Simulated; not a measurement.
MgSe:
```
CELL_PARAMETERS angstrom
      0.00000     2.73606     2.73606
      2.73606     0.00000     2.73606
      2.73606     2.73606     0.00000
ATOMIC_POSITIONS crystal
  Mg 0.50000 0.50000 0.50000
  Se 0.00000 0.00000 0.00000
```

Relaxed with r²SCAN. Independent-particle spectrum: no excitons, no local fields, no scissors shift; 0.1 eV broadening; ε₁ of the summed bands alone.

Q: Tabulate the dielectric function from r²SCAN in a plane-wave PAW code.

A: 

```tsv
E (eV)	ε₁ xx	ε₂ xx
0.0	5.93	0.00
0.4	5.95	0.00
0.8	6.01	0.00
1.2	6.11	0.00
1.6	6.27	0.00
2.0	6.49	0.00
2.4	6.79	0.00
2.8	7.22	0.00
3.2	7.86	0.00
3.6	8.87	0.38
4.0	9.88	0.72
4.4	11.99	2.19
4.8	13.20	4.36
5.2	15.01	10.69
5.6	10.00	13.82
6.0	3.38	19.55
6.4	-1.12	9.85
6.8	1.57	7.29
7.2	2.47	9.91
7.6	-1.57	10.29
8.0	-3.48	8.57
8.4	-4.22	7.14
8.8	-4.13	4.65
9.2	-3.48	3.65
9.6	-3.01	3.12
10.0	-2.65	2.62
10.4	-2.37	2.43
10.8	-2.26	2.13
11.2	-2.15	1.66
11.6	-1.85	1.36
12.0	-1.62	1.27
```

Q: From ε at 4.9 eV (xx: 13.72 + 5.02i), find n, k, the normal reflectivity and the absorption coefficient.

A: n = 3.76, k = 0.667, R = 35 %, α = 2kE/ħc = 330000 cm⁻¹.

With all bands, ε∞ without local fields is 5.97.

Space group Fm-3m (rock salt). The cell was relaxed with r²SCAN under the symmetry of its start. The volume moved by -30 % from the start of the relaxation. Scalar-relativistic: spin–orbit coupling is off unless named, which matters more the heavier the elements.

Potentials: the later of the program's two PAW sets.
